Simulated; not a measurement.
Pr, first-principles data

Pr:
```yaml
crystal:
  lattice:
    - [-1.92066, 1.92066, 2.60245]
    - [1.92066, -1.92066, 2.60245]
    - [1.92066, 1.92066, -2.60245]
  atoms:
    - { symbol: Pr, position: [0.50000, 0.50000, 0.00000] }
```

Space group I4/mmm (No. 139), body-centred tetragonal; conventional cell a = b = 3.841 Å, c = 5.205 Å, α = β = γ = 90.00°.

Method: the unnamed program at the r²SCAN level (PAW). Structure relaxed to zero pressure with the same functional. Other levels are named where they apply.

### Cell and energy

| Quantity | Result |
|---|---|
| Volume per atom | 38.40 Å³ |
| Density | 6.09 g/cm³ |

### Electronic structure

| Quantity | Value |
|---|---|
| Electronic character | metallic (no gap) |
| Density of states at the Fermi level | 1.2 states/eV per atom (mean over ±0.08 eV) |

### Magnetism

| Quantity | Value |
|---|---|
| Magnetic order | ferromagnetic |
| Net moment | 3.07 μB per atom |

The workflow started from a Materials Project entry (that database holds measured and hypothetical structures alike); the Crystallography Open Database copy checked does not list it. It is not the phase usual at ambient conditions (space group No. 194). The r²SCAN relaxation kept the symmetry of its start; its stability against distortions is not shown here. The run started spin-polarised and ended ferromagnetic, the only order run, not a proven ground state. The cell computed holds one magnetic atom, so no antiferromagnetic order was within reach. Caveat: open 4f shells can settle in a state that is not the lowest. Other orbital occupations within this spin state were not tried. No Hubbard U is applied. Axis ratios of metals converge slowly with the k-mesh, so a and c are less sure than the volume. Spin–orbit coupling is left out wherever it is not named.

Potentials: the later of the program's two PAW sets.
